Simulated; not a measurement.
ZnO (wurtzite, space group No. 186) at seven volumes, plane-wave PAW LDA, shape and atoms relaxed at each. One row is withheld.

| V (Å³/atom) | P (GPa) | gap on the k-mesh (eV) |
|---|---|---|
| 10.309 | 18.79 | 0.95 |
| 10.649 | 11.47 | 0.90 |
| 10.989 | 5.28 | 0.85 |
| 11.329 | 0.02 | 0.80 |
| 11.668 | -4.44 | 0.75 |
| 12.008 | -8.22 | 0.71 |
| 12.348 | ? | ? |

Q: Fit the shown pressures and predict the withheld one.

A: P = (3/2)B₀(x^(7/2) − x^(5/2))[1 + (3/4)(B′ − 4)(x − 1)] with x = (V₀/V)^(2/3). Least squares on the six rows gives V₀ = 11.330 Å³/atom, B₀ = 161 GPa, B′ = 4.45. At V = 12.348, x = 0.9443 and P = -11.44 GPa. The run itself gave -11.44 GPa.

Q: Do the same for the gap.

A: A parabola in y = ln(V/V₀) gives E_g = 0.80 + (-1.6)y + (0)y² eV; at y = 0.0860 that is 0.66 eV. The run gave 0.66 eV.

Space group P6_3mc (wurtzite). Symmetry was held in the LDA relaxation; phonons on a q-mesh show no instability.

Potentials: the later of the program's two PAW sets.
